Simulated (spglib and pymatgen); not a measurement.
## GeMo$_{3}$ in Pm-3n

Space group Pm-3n (No. 223); a = 4.9400 Å, b = 4.9400 Å, c = 4.9400 Å, α = 90.00°, β = 90.00°, γ = 90.00°

```
atom  site  symmetry       x       y       z
----  ----  --------  ------  ------  ------
Ge      2a      m-3.  0.0000  0.0000  0.0000
Mo      6c     -4m.2  0.0000  0.5000  0.2500
```

### Question
List all atoms of the conventional cell.

### Answer
8 atoms, in fractional coordinates:

```tsv
atom	x	y	z
Ge	0.0000	0.0000	0.0000
Ge	0.5000	0.5000	0.5000
Mo	0.0000	0.5000	0.2500
Mo	0.0000	0.5000	0.7500
Mo	0.2500	0.0000	0.5000
Mo	0.5000	0.2500	0.0000
Mo	0.5000	0.7500	0.0000
Mo	0.7500	0.0000	0.5000
```

The structure is the DFT-relaxed one (GGA, GGA+U or r2SCAN) of Materials Project entry mp-494. Analysis: spglib and pymatgen, 0.01 Å.
